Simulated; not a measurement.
# Property card for two-dimensional Se

Se:
```
CELL_PARAMETERS angstrom
      3.70116     0.00000     0.00000
      0.00000     4.90678     0.00000
      0.00000     0.00000    30.00000
ATOMIC_POSITIONS crystal
  Se 0.00000 0.00000 0.50000
  Se 0.50000 0.34170 0.52923
  Se 0.50000 0.65830 0.47077
```
The layer is periodic in x and y and isolated along z.

Method: DFT-r²SCAN+D4 with PAW potentials. Lattice and atoms are relaxed at this level; other levels are named.

Structure:

```
Property                                                 Result
-------------------------------------  ------------------------
In-plane lattice                       a = 3.701 Å, b = 4.907 Å
Distance between the outermost nuclei                    1.75 Å
```

Electronic structure:

```
Property                                                                                                          Value
------------------------------------------------------------------------------  ---------------------------------------
Band gap                                                                                             1.62 eV (indirect)
Valence-band maximum                                                                                               at Γ
Conduction-band minimum                                                         on the Γ–X line, 19 % of the way from Γ
Ionisation potential (Kohn–Sham)                                                                                5.32 eV
Electron affinity (Kohn–Sham)                                                                                   3.70 eV
Electron effective mass, in the valley on the Γ–X line, 19 % of the way from Γ          0.37 along x, 0.50 along y (mₑ)
Hole effective mass, in the valley at Γ                                                 0.12 along x, 0.24 along y (mₑ)
Electron effective mass with spin–orbit coupling, in the valley at Γ                    0.36 along x, 0.52 along y (mₑ)
Hole effective mass with spin–orbit coupling, in the valley at Γ                        0.12 along x, 0.25 along y (mₑ)
Gap with spin–orbit coupling                                                                                    1.55 eV
HSE06 gap on the r²SCAN+D4 cell                                                                                 1.98 eV
HSE06 ionisation potential                                                                                      5.48 eV
```

Space group P2/m (β-tellurene-type). The layer was typed in or built on a layer type; whether it exists free-standing was not checked. The r²SCAN+D4 relaxation kept the symmetry of its start; its stability against distortions is not shown here. Spin–orbit coupling is left out wherever it is not named.

Potentials: the later of the program's two PAW sets.
